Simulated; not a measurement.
TlI (CsCl type), relaxed and computed with several functionals (plane waves, PAW).

| functional | a (Å) | gap (eV) | ΔH_f (eV/atom) |
|---|---|---|---|
| LDA | 4.063 | 1.09 | -0.54 |
| PBE | (withheld) | (withheld) | (withheld) |
| r²SCAN+D4 | 4.245 | 2.07 | -0.75 |

**Question.** Complete the blanks.

**Answer.** 
- PBE, a (Å): 4.285
- PBE, gap (eV): 1.82
- PBE, ΔH_f (eV/atom): -0.63

Standing as an ambient phase not checked: TlI, CsCl type. All cells were relaxed under the symmetry of their starts (and spin orders); stability against distortions was not tested throughout. Scalar-relativistic: spin–orbit coupling is off unless named, which matters more the heavier the elements.

Potentials: the later of the program's two PAW sets.

The program is a plane-wave DFT code.

Formation energies count from the lowest solids of the elements computed at the same level, not from gases.
